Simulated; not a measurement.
The start is a generated cell, C built in the AFLOW prototype A_hP6_194_h (as in C). The structure is fully relaxed (lattice and positions, P = 0) with r2SCAN (plane waves to 500 eV, PAW, scalar-relativistic). The first steps use a coarse 6×6×9 k-mesh.

Initial structure:
```
CELL_PARAMETERS angstrom
      4.46311     0.00000     0.00000
     -2.23156     3.86517     0.00000
      0.00000     0.00000     2.53903
ATOMIC_POSITIONS crystal
  C  0.44799 0.89598 0.25000
  C  0.55201 0.44799 0.75000
  C  0.10402 0.55201 0.25000
  C  0.55201 0.10402 0.75000
  C  0.44799 0.55201 0.25000
  C  0.89598 0.44799 0.75000
```

Q: What pressure does the first self-consistent step give?

A: -6.4 GPa (negative: the cell is under tension).

Q: How much energy is released per atom?

A: 0.003 eV/atom.

Q: How do the shortest distances between atoms change?

A: The closest pairs of elements (up to four, under 3.6 Å), start → end: C–C 1.50 → 1.49 Å.

Q: What band gap does the relaxed structure have at this level?

A: 2.44 eV, direct at Γ (no spin-orbit coupling).

Q: Give the final cell and atomic positions.

A: 
```cif
data_C6
_chemical_formula_sum 'C6'
_space_group_name_H-M_alt 'P63/mmc'
_space_group_IT_number 194
_space_group_name_Hall '-P 6c 2c'
_cell_length_a 4.43602
_cell_length_b 4.43602
_cell_length_c 2.52195
_cell_angle_alpha 90.000
_cell_angle_beta 90.000
_cell_angle_gamma 120.000
loop_
_atom_site_label
_atom_site_type_symbol
_atom_site_symmetry_multiplicity
_atom_site_Wyckoff_symbol
_atom_site_fract_x
_atom_site_fract_y
_atom_site_fract_z
_atom_site_occupancy
C1 C 6 h 0.10421 0.55210 0.25000 1
```

The space group stays P6₃/mmc (No. 194) (the run could not lower it); the end is AFLOW prototype A_hP6_194_h (as in C), with 6 atoms in the primitive cell. Final values are on a 9×9×13 k-mesh of the relaxed cell. No spin polarisation in the result.

The run could not lose the symmetry of its start, so the end can be a saddle point.

The relaxed structure here is a generated cell of C: the first start was made by placing the elements on the sites of a structure type, and the end was not matched to a known phase here, so it may be hypothetical. A known form of C has the same space group but another cell.
